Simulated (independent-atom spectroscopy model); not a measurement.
Simulated survey. Each area is atoms × Dirac-Hartree-Slater cross section × dipole angular factor (unpolarised light) × TPP-2M mean free path, with flat transmission and tabulated elemental binding energies, so there are no chemical shifts. The TPP-2M gap parameter is set to 0, which shortens the paths if the solid is an insulator. At this photon energy non-dipole terms are ignored and TPP-2M is extrapolated. Listed are full shells bound by more than 14 eV, with kinetic energy above 150 eV and area above 1 % of the strongest (a doublet is listed only if both partners pass the cuts on binding and kinetic energy, and then whole if its stronger partner passes 1 %); Auger lines and the 2s levels of N, O and F are left out, and shallow levels are bands in real solids. Conditions: photon energy 5414.7 eV, 54.7° between source and analyser; density 5.911 g/cm³.

Q: Every element of the compound shows at least one peak. Which elements are present, and in what ratio?

| binding energy (eV) | relative intensity |
| --- | --- |
| 16.9 | 1.6 |
| 17.7 | 1.2 |
| 73.5 | 9.6 |
| 122.9 | 4.4 |
| 401.6 | 3.7 |
| 443.9 | 12.5 |
| 451.4 | 8.9 |
| 665.3 | 32.6 |
| 703.2 | 18.0 |
| 827.2 | 19.1 |
| 1559.0 | 12.1 |
| 3730.0 | 100.0 |
| 3938.0 | 50.3 |
| 4238.0 | 29.8 |

In this model the signal per atom, relative to the largest, is 1.00 for the peak at 3730.0, 0.0249 for the peak at 401.6, 0.241 for the peak at 1559.0.

A: AlIn₂N₃. Assignments: 16.9 In 4d5/2, 17.7 In 4d3/2, 73.5 In 4p, 122.9 In 4s, 401.6 N 1s, 443.9 In 3d5/2, 451.4 In 3d3/2, 665.3 In 3p3/2, 703.2 In 3p1/2, 827.2 In 3s, 1559.0 Al 1s, 3730.0 In 2p3/2, 3938.0 In 2p1/2, 4238.0 In 2s. Intensity over signal per atom gives In 100.0/1.00 ≈ 100, N 3.7/0.0249 ≈ 150, Al 12.1/0.241 ≈ 50, in the ratio 2 : 3 : 1.
